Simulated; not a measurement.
YN (rock salt)

```yaml
crystal:
  lattice:
    - [0.00000, 2.42808, 2.42808]
    - [2.42808, 0.00000, 2.42808]
    - [2.42808, 2.42808, 0.00000]
  atoms:
    - { symbol: Y, position: [0.00000, 0.00000, 0.00000] }
    - { symbol: N, position: [0.50000, 0.50000, 0.50000] }
```

The slice is a {110} plane (indices of the conventional cell) through the point (0.500, 0.500, 0.500) (fractional), spanned by u = [100] and v = [1 -1 -1] in vectors of this cell: u (3.43 Å) and v (4.86 Å, at 90° to u). It covers one period; positions are fractions (u, v).

The numbers are results of PBEsol (plane waves to 420 eV, PAW, scalar-relativistic), not measurements. k mesh 12×12×12. Near the nuclei the fields are pseudised (PAW); where an atom keeps semicore shells as valence, they peak there. The relaxation of YN began in P3_121 and ended in this group. YN is run without spin polarisation. YN was relaxed with its symmetry unable to fall.

Three fields on this plane, each scaled to ten steps between its own extremes (0 low, 9 high; the total valence density on a logarithmic scale, the potential cut 8 eV below its top; x marks points blanked near nuclei; v = 0 in the bottom row):

Map A
```
|xxxxx89877898xxxx|
|xxxxx99888899xxxx|
|xxxx9998888999xxx|
|xxx899998899998xx|
|56788999999998876|
|22356788998876532|
|00003578888753000|
|xxx002578875200xx|
|xxxx0046886400xxx|
|xxxxx02677620xxxx|
|xxxxx01577510xxxx|
|xxxxx00577500xxxx|
|xxxxx01577510xxxx|
|xxxxx02677620xxxx|
|xxxx0046886400xxx|
|xxx002578875200xx|
|00003578888753000|
|22356788998876532|
|56788999999998876|
|xxx899998899998xx|
|xxxx9998888999xxx|
|xxxxx99888899xxxx|
|xxxxx89877898xxxx|
|xxxxx89877898xxxx|
```

Map B
```
|xxxxx95200259xxxx|
|xxxxx85200258xxxx|
|xxxx9842002489xxx|
|xxx986310013689xx|
|55554321001234555|
|11111000000001111|
|43210000000000123|
|xxx510000000015xx|
|xxxx5100000015xxx|
|xxxxx30000003xxxx|
|xxxxx40000004xxxx|
|xxxxx50000005xxxx|
|xxxxx40000004xxxx|
|xxxxx30000003xxxx|
|xxxx5100000015xxx|
|xxx510000000015xx|
|43210000000000123|
|11111000000001111|
|55554321001234555|
|xxx986310013689xx|
|xxxx9842002489xxx|
|xxxxx85200258xxxx|
|xxxxx95200259xxxx|
|xxxxx96200269xxxx|
```

Map C
```
|xxxxx75322357xxxx|
|xxxxx74211247xxxx|
|xxxx8532112358xxx|
|xxx864210012468xx|
|88764310000134678|
|77653210000123567|
|99864200000024689|
|xxx963100001369xx|
|xxxx9521111259xxx|
|xxxxx73211237xxxx|
|xxxxx84222248xxxx|
|xxxxx95222259xxxx|
|xxxxx84222248xxxx|
|xxxxx73211237xxxx|
|xxxx9521111259xxx|
|xxx963100001369xx|
|99864200000024689|
|77653210000123567|
|88764310000134678|
|xxx864210012468xx|
|xxxx8532112358xxx|
|xxxxx74211247xxxx|
|xxxxx75322357xxxx|
|xxxxx85322358xxxx|
```

Q: Assign the maps to these fields: electron localisation function (ELF); valence electron density; electrostatic potential energy of an electron, from the cell's mean.

A: A is the electrostatic potential energy of an electron, from the cell's mean; B is the electron localisation function (ELF); C is the valence electron density.
